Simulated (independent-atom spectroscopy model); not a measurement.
Simulated survey. Each area is atoms × Dirac-Hartree-Slater cross section × dipole angular factor (unpolarised light) × TPP-2M mean free path, with flat transmission and tabulated elemental binding energies, so there are no chemical shifts. The TPP-2M gap parameter is set to 0, which shortens the paths if the solid is an insulator. Listed are full shells bound by more than 14 eV, with kinetic energy above 150 eV and area above 1 % of the strongest (a doublet is listed only if both partners pass the cuts on binding and kinetic energy, and then whole if its stronger partner passes 1 %); Auger lines and the 2s levels of N, O and F are left out, and shallow levels are bands in real solids. Conditions: photon energy 1253.6 eV, 54.7° between source and analyser; density 3.987 g/cm³.

Problem. Which composition gives this spectrum?

```csv
binding energy (eV),relative intensity
18.0,1.3
64.5,6.3
83.1,2.5
99.9,70.7
104.0,55.2
127.0,2.6
284.2,22.9
358.8,53.8
378.2,35.6
576.6,21.1
680.2,6.1
685.4,100.0
802.2,5.0
```

In this model the signal per atom, relative to the largest, is 0.0812 for the peak at 284.2, 1.00 for the peak at 99.9, 0.236 for the peak at 685.4.

A. Hg₂C₄F₅
B. Hg₂C₄F₇
C. HgC₄F₆
D. Hg₂C₅F₁₂

Solution. C. Assignments: 18.0 C 2s, 64.5 Hg 5p3/2, 83.1 Hg 5p1/2, 99.9 Hg 4f7/2, 104.0 Hg 4f5/2, 127.0 Hg 5s, 284.2 C 1s, 358.8 Hg 4d5/2, 378.2 Hg 4d3/2, 576.6 Hg 4p3/2, 680.2 Hg 4p1/2, 685.4 F 1s, 802.2 Hg 4s. Intensity over signal per atom gives C 22.9/0.0812 ≈ 280, Hg 70.7/1.00 ≈ 71, F 100.0/0.236 ≈ 420, in the ratio 4 : 1 : 6.
